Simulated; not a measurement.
Al2HgSe4:
```yaml
crystal:
  lattice:
    - [-2.86485, 2.86485, 5.38746]
    - [2.86485, -2.86485, 5.38746]
    - [2.86485, 2.86485, -5.38746]
  atoms:
    - { symbol: Al, position: [0.25000, 0.75000, 0.50000] }
    - { symbol: Al, position: [0.50000, 0.50000, 0.00000] }
    - { symbol: Hg, position: [0.00000, 0.00000, 0.00000] }
    - { symbol: Se, position: [0.12065, 0.58266, 0.98355] }
    - { symbol: Se, position: [0.41734, 0.40088, 0.53799] }
    - { symbol: Se, position: [0.59912, 0.13711, 0.01645] }
    - { symbol: Se, position: [0.86289, 0.87935, 0.46201] }
```

Relaxed with PBEsol in a plane-wave PAW code. Indices refer to the conventional cell of I-4, a = b = 5.7297 Å, c = 10.7749 Å, α = β = γ = 90.00°.

Simulate the powder diffraction pattern (neutron, λ = 1.5401 Å; lines above 1 %) up to 2θ = 90°.

Simulated powder pattern, neutron, λ = 1.5401 Å (kinematic, ideal powder, no thermal factors, coherent scattering alone; the 30 strongest lines at most, above 1 %, up to 2θ = 90°):

| 2θ (°) | d (Å) | I/Imax (%) | hkl |
|---|---|---|---|
| 17.51 | 5.059 | 9.3 | (101) |
| 21.91 | 4.052 | 9.9 | (110) |
| 27.51 | 3.238 | 100 | (112) |
| 29.32 | 3.043 | 12 | (103) |
| 35.45 | 2.529 | 16 | (202) |
| 35.99 | 2.493 | 18 | (211)+(121) |
| 40.15 | 2.243 | 11 | (114) |
| 44.68 | 2.026 | 38 | (220) |
| 46.21 | 1.962 | 68 | (204) |
| 48.34 | 1.881 | 8.5 | (301) |
| 53.28 | 1.717 | 56 | (132)+(312) |
| 55.94 | 1.642 | 23 | (116) |
| 61.62 | 1.503 | 11 | (134)+(314) |
| 64.00 | 1.453 | 14 | (323)+(233) |
| 65.04 | 1.432 | 19 | (400) |
| 69.74 | 1.347 | 7.0 | (008) |
| 69.92 | 1.344 | 13 | (226) |
| 72.01 | 1.310 | 16 | (332) |
| 72.91 | 1.296 | 7.1 | (143)+(413) |
| 74.04 | 1.279 | 7.6 | (235)+(325) |
| 74.10 | 1.278 | 9.0 | (118) |
| 74.28 | 1.275 | 28 | (316)+(136) |
| 76.31 | 1.246 | 9.0 | (242)+(422) |
| 82.50 | 1.168 | 8.1 | (415)+(145) |
| 83.45 | 1.157 | 49 | (244)+(424) |
| 85.03 | 1.140 | 10 | (431)+(341) |
| 86.72 | 1.122 | 20 | (228) |
| 86.89 | 1.120 | 9.3 | (406) |
| 88.86 | 1.100 | 23 | (512)+(152) |
| 89.72 | 1.092 | 9.2 | (503)+(343) |

The workflow started from a Materials Project entry (that database holds measured and hypothetical structures alike); the Crystallography Open Database files this formula in space group No. 82, but the cells were not matched. Whether it is the stable phase at ambient conditions was not checked. The PBEsol relaxation kept the symmetry of its start; its stability against distortions is not shown here. Spin–orbit coupling is left out wherever it is not named.

Potentials: the later of the program's two PAW sets.
